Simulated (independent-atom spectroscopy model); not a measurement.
**X-ray reflectivity of In / Hf / ZnSe / HfN / InP**

Model calculation of the specular X-ray reflectivity by Parratt recursion with Névot-Croce roughness and Henke factors; no beam divergence or background; θ is the grazing angle of incidence, not 2θ. Photon energy 17479.3 eV; layers from the top.

```csv
layer,density (g/cm³),thickness (nm),roughness of its top (nm)
In,7.19,9.52,0.71
Hf,12.39,1.81,0.6
ZnSe,4.94,18,0.6
HfN,11.99,24.8,0.65
InP,4.81,substrate,0.82
```

(θ (°), log₁₀ R): (0.060, -0.01), (0.070, -0.01), (0.080, -0.01), (0.090, -0.02), (0.100, -0.02), (0.110, -0.02), (0.120, -0.03), (0.130, -0.03), (0.140, -0.05), (0.150, -0.10), (0.160, -0.28), (0.170, -0.12), (0.180, -0.18), (0.190, -0.62), (0.200, -1.05), (0.210, -0.54), (0.220, -0.90), (0.230, -1.32), (0.240, -1.16), (0.250, -1.13), (0.260, -1.47), (0.270, -1.49), (0.280, -1.83), (0.290, -2.17), (0.300, -1.38), (0.310, -1.32), (0.320, -1.54), (0.330, -1.60), (0.340, -1.68), (0.350, -2.18), (0.360, -3.93), (0.370, -2.90), (0.380, -2.98), (0.390, -3.71), (0.400, -3.96), (0.410, -2.81), (0.420, -2.24), (0.430, -2.08), (0.440, -2.22), (0.450, -2.49)

The reflectivity stays below one half from 0.19° on. Away from its ends the grid shows 6 minima deeper than 0.02 in log₁₀ R, and log₁₀ R is -2.5 at 0.45°. Above the critical angle this step would barely resolve the fastest fringes.
